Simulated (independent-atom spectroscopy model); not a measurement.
**X-ray reflectivity of Nb / W / Si**

Simulated: specular X-ray reflectivity by Parratt recursion with Névot-Croce roughness and Henke factors; no beam divergence or background; θ is the grazing angle of incidence, not 2θ. Photon energy 10000 eV; layers from the top.

```csv
layer,density (g/cm³),thickness (nm),roughness of its top (nm)
Nb,7.71,55.9,0.62
W,18.08,27.5,0.51
Si,2.33,substrate,0.9
```

```
θ (°)  log₁₀ R
 0.06    -0.01
 0.07    -0.01
 0.08    -0.01
 0.09    -0.01
  0.1    -0.01
 0.11    -0.01
 0.12    -0.02
 0.13    -0.02
 0.14    -0.02
 0.15    -0.02
 0.16    -0.02
 0.17    -0.03
 0.18    -0.03
 0.19    -0.03
  0.2    -0.03
 0.21    -0.04
 0.22    -0.04
 0.23    -0.04
 0.24    -0.05
 0.25    -0.05
 0.26    -0.06
 0.27    -0.07
 0.28    -0.09
 0.29    -0.12
  0.3    -0.20
 0.31    -0.41
 0.32    -0.63
 0.33    -0.67
 0.34    -0.56
 0.35    -2.62
 0.36    -0.62
 0.37    -0.58
 0.38    -1.40
 0.39    -0.86
  0.4    -0.58
 0.41    -0.87
 0.42    -1.86
 0.43    -1.15
 0.44    -0.99
 0.45    -1.10
```

The reflectivity stays below one half from 0.31° on. Away from its ends the grid shows 4 minima deeper than 0.02 in log₁₀ R, and log₁₀ R is -1.1 at 0.45°.
